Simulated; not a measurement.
Given:

BeO:
```cif
data_Be4O4
_chemical_formula_sum 'Be4 O4'
_space_group_name_H-M_alt 'P63mc'
_space_group_IT_number 186
_space_group_name_Hall 'P 6c -2c'
_cell_length_a 2.70853
_cell_length_b 2.70853
_cell_length_c 8.82296
_cell_angle_alpha 90.000
_cell_angle_beta 90.000
_cell_angle_gamma 120.000
loop_
_atom_site_label
_atom_site_type_symbol
_atom_site_symmetry_multiplicity
_atom_site_Wyckoff_symbol
_atom_site_fract_x
_atom_site_fract_y
_atom_site_fract_z
_atom_site_occupancy
Be1 Be 2 a 0.00000 0.00000 0.00082 1
Be2 Be 2 b 0.33333 0.66667 0.25017 1
O1 O 2 a 0.00000 0.00000 0.31237 1
O2 O 2 b 0.33333 0.66667 0.06228 1
```

This is the PBE-relaxed structure.

Question: All from PBE in a plane-wave PAW code, unless another level is named. Predict the band gap.

Answer: 7.42 eV (direct).

Question: Next, the formation energy from the elements (no fitted shifts)?

Answer: -2.72 eV/atom.

Question: And the electron effective mass?

Answer: 0.55, 0.58, 0.58 mₑ (principal values).

Question: Give the valence-band maximum.

Answer: at Γ.

Question: And the weight of the valence-edge state by species (Voronoi cells)?

Answer: O 90 %, Be 10 %.

Question: Predict the weight of the conduction-edge state by species (Voronoi cells).

Answer: O 51 %, Be 49 %.

Space group P6_3mc. A made-up cell: these elements were put on the sites of a structure type. Its sites differ from those of the usual phase in this space group: another stacking or structure type. Symmetry was held in the PBE relaxation; phonons on a q-mesh show no instability. The references are the lowest solids computed at this level, not always the standard phases (solids in place of the gases).

Potentials: the later of the program's two PAW sets.
